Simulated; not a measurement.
Unnamed-code input:

Unnamed-code input:
```yaml
crystal:
  lattice:
    - [-1.5422049424, 1.5422049424, 1.5422049424]
    - [1.5422049424, -1.5422049424, 1.5422049424]
    - [1.5422049424, 1.5422049424, -1.5422049424]
  atoms:
    - { symbol: Pd, position: [0.0, 0.0, 0.0] }
kpoints:
  mp_grid: { grid: [19, 19, 19] }
  band_path:
    path:
      - [[0.0, 0.0, 0.0], [0.5, -0.5, 0.5], [0.0, 0.0, 0.5], [0.0, 0.0, 0.0], [0.25, 0.25, 0.25], [0.5, -0.5, 0.5]]  # Γ-H-N-Γ-P-H
      - [[0.25, 0.25, 0.25], [0.0, 0.0, 0.5]]  # P-N
    npoints: 18
basis: { xc_grid: 2 }
hamiltonian:
  xc: pbesol
  pseudopotentials: { kind: paw }
scf:
  n_extra_bands: 8
  convergence: { dr2_threshold: 0.0000000001 }
  occupations: { method: gaussian, width: 0.1 }
checkpoint: { write: metal.run }
output:
  forces: true
  stress: true
  eigenvalues: true
  cutoff_correction: 700 eV
  dos:
    e_range: [-15.0, 12.0]
    de: 0.05
    nscf_kmesh: { grid: [28, 28, 28] }
    projected: { site_lists: { cell: [Pd] } }
```

Output (shortened):

```
Pseudopotentials: kind: paw
Pseudopotential: Pd, paw, valence charge 18
Functional definition: PBEsol
Crystal: 1 atoms, lattice volume = 14.672 Å³
Basis set: ecut = 420 eV, 321 PW (Γ), exchange–correlation on 36×36×36 points (8 copies of the dense FFT grid, shifted against one another)
Bands: 17, of which v1, the nominal top of the filled ones, is band 9 counted from 1 (8 counted from 0)
Symmetry: 48 space group operations
Space group: Im-3m (ITA 229), of the structure as read, at distance tolerance 2.4e-5 Å
k-points: 220 of 6859
PAW frozen core: Pd, regenerated for the run's functional, and the local potential with it
Initial wavefunctions: pseudopotential atomic-orbital guess
Eigensolver: davidson
Functional: x = pbesol(κ = 0.804, μ = 0.12345679012345678), c = pbesol(β = 0.046)
SCF iter   1: F=—  HF=-6906.595424 eV  |F-HF|=—  |Δ(HF+E_count)|=         —  Δρ=9.65e-3  dr2=9.78e-3  ethr=1.77e-3  ⟨swp⟩=5.0  Hψ=20125  notcnv=0  defer=134
all-band conjugate gradients solve this SCF's bands
preconditioner: auto → none
SCF iter   2: F=—  HF=-6906.593367 eV  |F-HF|=—  |Δ(HF+E_count)|=   2.06e-3  Δρ=4.88e-3  dr2=2.16e-3  ethr=5.44e-5  ⟨swp⟩=2.6  Hψ=6965  notcnv=0  defer=312
SCF iter   3: F=—  HF=-6906.592750 eV  |F-HF|=—  |Δ(HF+E_count)|=   6.18e-4  Δρ=1.85e-3  dr2=7.45e-5  ethr=1.20e-5  ⟨swp⟩=2.3  Hψ=4247  notcnv=0  defer=312
SCF iter   4: F=—  HF=-6906.592764 eV  |F-HF|=—  |Δ(HF+E_count)|=   1.48e-5  Δρ=7.80e-5  dr2=2.00e-7  ethr=4.14e-7  ⟨swp⟩=1.0  Hψ=3129  notcnv=0  defer=312
SCF iter   5: F=—  HF=-6906.592769 eV  |F-HF|=—  |Δ(HF+E_count)|=   4.42e-6  Δρ=2.25e-5  dr2=2.02e-8  ethr=1.11e-9  ⟨swp⟩=2.3  Hψ=4854  notcnv=0  defer=312
SCF iter   6: F=—  HF=-6906.592769 eV  |F-HF|=—  |Δ(HF+E_count)|=   1.29e-8  Δρ=1.84e-6  dr2=1.53e-10  ethr=1.12e-10  ⟨swp⟩=2.0  Hψ=5102  notcnv=0  defer=312
SCF iter   7: F=-6906.592769 eV  HF=-6906.592769 eV  |F-HF|=9.09e-13  |Δ(HF+E_count)|=  4.46e-11  Δρ=2.58e-7  dr2=2.10e-12  ethr=1.00e-12  ⟨swp⟩=7.5  Hψ=13953  notcnv=0
SCF 1 converged in 7 iterations: F = -6906.592769 eV  dr2 = 2.10e-12
NSCF: frozen V_eff on 110 k-points
NSCF: frozen V_eff on 624 k-points
SCF converged after 7 iterations
Free energy (F): -6906.592769 eV
Harris-Foulkes:  -6906.592769 eV  (|F-HF|=9.09e-13)
Internal energy: -6906.586019 eV  (E = F + TS)
E sigma→0 (E₀):  -6906.589394 eV
Entropy (-TS):   -0.006750 eV (-6.750 meV/atom)
Estimated correction to a cutoff of 700 eV: -0.002393 eV
Fermi energy:    19.787555 eV
--- Per-component energies (eV) ---
  E_band       = -136.334965
  E_kinetic    = 513.833699
  E_local      = -1741.612583  (includes V_loc(G=0)·N_el)
  E_nonlocal   = 219.398627
  E_hartree    = 706.530049
  E_xc         = -167.741909
  E_vxc        = -211.252618  (∫ρ·V_xc dr)
  E_paw        = -3684.940377  (= ΣΔE_a)
  E_vpaw       = -329.762336  (= ΣTr[D̂ρ^β])
  E_aug_tail   = 0.000187  (compensation charges beyond the density's cutoff)
  E_ewald      = -2752.356236
  E_core_change = 0.302524  (= ΣΔE_core)
  E_smearing   = -0.006750  (= −TS)
  E_closure    = 0.000000  (closes the sum)
  Σ components = -6906.592769   (vs F -6906.592769, Δ=0.00e0)
  [band-id]    e_kinetic+e_local+e_nonlocal+2·e_hartree+e_vxc+e_vpaw+e_augmentation_tail = -136.334926   (vs E_band -136.334965, Δ=3.92e-5)
--- Forces (eV/Å), atoms counted from 1 ---
  atom   1  Pd     0.00000000     0.00000000     0.00000000
  max |Σ_I F_I| component: 0.0 eV/Å
--- Stress (GPa, compression-positive) ---
       -0.000735       0.000000       0.000000
        0.000000      -0.000735       0.000000
        0.000000       0.000000      -0.000735
  P = ⅓ Tr σ = -0.0007 GPa (-0.007 kbar)
  The stress holds the Pulay correction. Without it, at fixed plane waves, as pw.x and ABINIT print it: P = -0.0472 GPa
  The stress includes an estimate of the error left by incomplete SCF convergence (largest component -0.0001 GPa).
--- Band table (eV; the first three rows and the last of 220) ---
  k-point 0: bands = ["-64.2460", "-29.7545", "-29.7545", "-29.7545", "12.5117", "16.7909", "16.7909", "16.7909", "18.8318", "18.8318", "38.8944", "38.8944", "38.8944", "47.6756", "47.6756", "49.3498", "49.3498"]
  k-point 1: bands = ["-64.2443", "-29.7664", "-29.7586", "-29.7544", "12.6196", "16.7536", "16.7923", "16.8682", "18.7867", "18.8345", "38.8595", "38.9193", "39.0266", "46.5174", "47.1836", "48.7727", "49.2231"]
  k-point 2: bands = ["-64.2395", "-29.8010", "-29.7704", "-29.7543", "12.9328", "16.6472", "16.7935", "17.0962", "18.6752", "18.8434", "38.6393", "38.9200", "39.4145", "45.1937", "45.9758", "47.4073", "49.2994"]
  k-point 219: bands = ["-64.1376", "-30.0724", "-30.0706", "-30.0706", "14.4927", "14.5028", "19.9592", "19.9592", "20.0019", "28.6691", "29.0918", "29.0918", "37.4050", "37.4808", "37.7954", "47.7398", "57.9406"]
  band table: 17 of 17 bands, residual norms ≤ 1.0e-3 eV
```

Cost: roughly 8 core-seconds on shared cores.

The workflow started from a Materials Project entry (that database holds measured and hypothetical structures alike); the Crystallography Open Database copy checked does not list it. It is not the phase usual at ambient conditions (space group No. 225). The cell was relaxed with PBEsol under the symmetry of its start. At this level the phase is mechanically unstable. No spin polarisation was allowed. Scalar-relativistic: spin–orbit coupling is off unless named, which matters more the heavier the elements.

Potentials: the later of the program's two PAW sets.

The unnamed code is a plane-wave DFT program.
